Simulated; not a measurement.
BaNbHO2:
```xyz
5
Lattice="4.1381 0.0000 0.0000 0.0000 4.1381 0.0000 0.0000 0.0000 3.9593" Properties=species:S:1:pos:R:3 pbc="T T T"
Ba     2.0690     2.0690     1.9796
Nb     0.0000     0.0000     0.0000
O      2.0690     0.0000     0.0000
O      0.0000     2.0690     0.0000
H      0.0000     0.0000     1.9796
```

Relaxed with r²SCAN. Special points in fractions of this cell's reciprocal vectors: Γ (0.000, 0.000, 0.000); X (0.000, 0.500, 0.000); M (0.500, 0.500, 0.000); Z (0.000, 0.000, 0.500); R (0.000, 0.500, 0.500); A (0.500, 0.500, 0.500).

Task: List the band energies nearest the Fermi level at these points for plane-wave PAW r²SCAN.

Result: In eV from the Fermi level; about four levels below and three above (degenerate sets whole), none deeper than 8.9 eV; points with the same levels are listed once.

```json
[
 {"k": "Γ", "below": "-4.50 -4.50 -0.82 -0.63 -0.63", "above": "1.80 1.92 3.10"},
 {"k": "X", "below": "-5.69 -5.68 -5.19 -0.38", "above": "0.94 1.57 1.67"},
 {"k": "M", "below": "-7.22 -6.43 -6.43 -4.14", "above": "1.71 1.71 2.40"},
 {"k": "Z", "below": "-3.70 -1.00 -1.00 -0.50", "above": "0.41 3.09 4.02"},
 {"k": "R", "below": "-5.07 -4.77 -4.08 -1.89", "above": "0.28 0.97 1.62"},
 {"k": "A", "below": "-5.58 -5.58 -5.55 -4.08", "above": "0.68 1.18 1.18"}
]
```

Space group P4/mmm. The start of the workflow was typed in or built on a structure type; neither database checked (COD, Materials Project) lists it. Its standing as an ambient phase is unchecked. The r²SCAN relaxation kept the symmetry of its start; whether a distortion lowers the energy is not shown. The workflow began spin-polarised and lost its moments. The cell computed holds one magnetic atom, so no antiferromagnetic order was within reach. Scalar-relativistic: spin–orbit coupling is off unless named, which matters more the heavier the elements.

Potentials: the earlier of the program's two PAW sets. The files were generated under PBE; for other functionals the program regenerates the frozen cores, and for LDA and PBEsol the local potential too.
